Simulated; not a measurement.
GdN (rock salt, Fm-3m) at seven volumes, r²SCAN (plane waves, PAW), scaled uniformly. One row is withheld.

```
V (Å³/atom)  P (GPa)
-----------  -------
13.997         18.10
14.458         11.11
14.919          5.13
15.381          0.00
15.842         -4.42
16.304         -8.22
16.765             ?
```

Problem. Fit the shown pressures and predict the withheld one.

Solution. P = (3/2)B₀(x^(7/2) − x^(5/2))[1 + (3/4)(B′ − 4)(x − 1)] with x = (V₀/V)^(2/3). Least squares on the six rows gives V₀ = 15.380 Å³/atom, B₀ = 159 GPa, B′ = 4.06. At V = 16.765, x = 0.9441 and P = -11.51 GPa. The run itself gave -11.46 GPa.

The cell was relaxed with r²SCAN under the symmetry of its start. Spin order of the final state: ferromagnetic, chosen from 3 collinear starts compared on coarse meshes (ties went to the first, and starts can fall back to one state), not a proven ground state. The 4f shell is in the valence, and the state reached may lie above the lowest one. Other orbital occupations within this spin state were not tried. No Hubbard U is applied. Spin–orbit coupling is left out wherever it is not named.

Potentials: the later of the program's two PAW sets.
